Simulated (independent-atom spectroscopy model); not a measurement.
**X-ray reflectivity of Pd / SiC / Be / IrO₂ / SrTiO₃**

Model calculation of the specular X-ray reflectivity by Parratt recursion with Névot-Croce roughness and Henke factors; no beam divergence or background; θ is the grazing angle of incidence, not 2θ. Photon energy 8047.8 eV; layers from the top.

| layer | density (g/cm³) | thickness (nm) | roughness of its top (nm) |
| --- | --- | --- | --- |
| Pd | 11.45 | 11.5 | 0.15 |
| SiC | 3.15 | 5.72 | 0.26 |
| Be | 1.76 | 52.7 | 0.92 |
| IrO₂ | 10.38 | 8.7 | 0.24 |
| SrTiO₃ | 5.12 | substrate | 0.65 |

| θ (°) | log₁₀ R |
| --- | --- |
| 0.06 | -0.01 |
| 0.07 | -0.01 |
| 0.08 | -0.01 |
| 0.09 | -0.02 |
| 0.1 | -0.02 |
| 0.11 | -0.02 |
| 0.12 | -0.02 |
| 0.13 | -0.02 |
| 0.14 | -0.02 |
| 0.15 | -0.03 |
| 0.16 | -0.03 |
| 0.17 | -0.03 |
| 0.18 | -0.03 |
| 0.19 | -0.03 |
| 0.2 | -0.04 |
| 0.21 | -0.04 |
| 0.22 | -0.04 |
| 0.23 | -0.04 |
| 0.24 | -0.05 |
| 0.25 | -0.05 |
| 0.26 | -0.05 |
| 0.27 | -0.06 |
| 0.28 | -0.06 |
| 0.29 | -0.06 |
| 0.3 | -0.07 |
| 0.31 | -0.07 |
| 0.32 | -0.08 |
| 0.33 | -0.11 |
| 0.34 | -0.08 |
| 0.35 | -0.09 |
| 0.36 | -0.10 |
| 0.37 | -0.11 |
| 0.38 | -0.17 |
| 0.39 | -0.13 |
| 0.4 | -0.12 |
| 0.41 | -0.14 |
| 0.42 | -0.17 |
| 0.43 | -0.25 |
| 0.44 | -0.35 |
| 0.45 | -0.22 |
| 0.46 | -0.23 |
| 0.47 | -0.29 |
| 0.48 | -0.43 |
| 0.49 | -0.69 |
| 0.5 | -0.55 |
| 0.51 | -0.45 |
| 0.52 | -0.52 |
| 0.53 | -0.76 |
| 0.54 | -1.24 |
| 0.55 | -1.33 |

The reflectivity stays below one half from 0.48° on. Away from its ends the grid shows 4 minima deeper than 0.02 in log₁₀ R, and log₁₀ R is -1.3 at 0.55°.
